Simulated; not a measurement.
An input:

Input:
```yaml
crystal:
  lattice:
    - [2.8166780243, 1.6262098156, 4.535706319]
    - [-2.8166780243, 1.6262098156, 4.535706319]
    - [0.0, -3.2524196311, 4.535706319]
  atoms:
    - { symbol: In, position: [0.0, 0.0, 0.0] }
    - { symbol: In, position: [0.5, 0.5, 0.5] }
    - { symbol: Rh, position: [0.0, 0.0, 0.5] }
    - { symbol: Rh, position: [0.5, 0.0, 0.0] }
    - { symbol: Rh, position: [0.0, 0.5, 0.0] }
    - { symbol: S, position: [0.7149839349, 0.7149839349, 0.7149839349] }
    - { symbol: S, position: [0.2850160651, 0.2850160651, 0.2850160651] }
kpoints:
  mp_grid: { grid: [9, 9, 9] }
hamiltonian:
  xc: r2scan
  pseudopotentials: { kind: paw }
scf:
  occupations: { method: gaussian, width: 0.05 }
relax:
  f_tol: 0.01
  max_steps: 60
  cell: { stress_tol: 0.015 }
output: { eigenvalues: true }
```

**Question.** How many symmetry operations and irreducible k-points will the run report?

**Answer.** 12 operations, 85 of 729 k-points.

**Question.** With a cutoff of 500 eV, how many plane waves at Γ?

**Answer.** 3131.

It took about 2.7 core-minutes (a rough figure) on shared server cores.

Space group R-3m. The first step of the workflow began from a Materials Project structure, measured or hypothetical; the Crystallography Open Database copy checked does not list it. Its standing as an ambient phase is unchecked. The r²SCAN relaxation kept the symmetry of its start; whether a distortion lowers the energy is not shown. The run is not spin-polarised.

Potentials: the later of the program's two PAW sets.

The program is a plane-wave DFT code.
